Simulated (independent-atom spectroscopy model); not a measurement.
Tb₄CdPd: electron backscattering and penetration

Material: Tb₄CdPd, density 8.82 g/cm³ (from a DFT-relaxed cell). Monte Carlo simulation with 6000 electron tracks, free-atom Dirac elastic cross sections and the Joy-Luo stopping power; no straggling, secondaries or channelling.

Beam tilt 70° from the normal.

```tsv
beam (keV)	backscatter coefficient	mean exit energy / beam energy	depth holding 99 % of tracks (nm)	median deposition depth (nm)	radius holding 90 % of exits (nm)
5	0.66	0.82	110	26	66
15	0.66	0.84	600	160	340
30	0.68	0.85	1900	490	980
```

Run: 1.1 s of CPU time on 1 thread of Intel(R) Xeon(R) Processor @ 2.60GHz (shared host), peak memory 0.87 GiB.
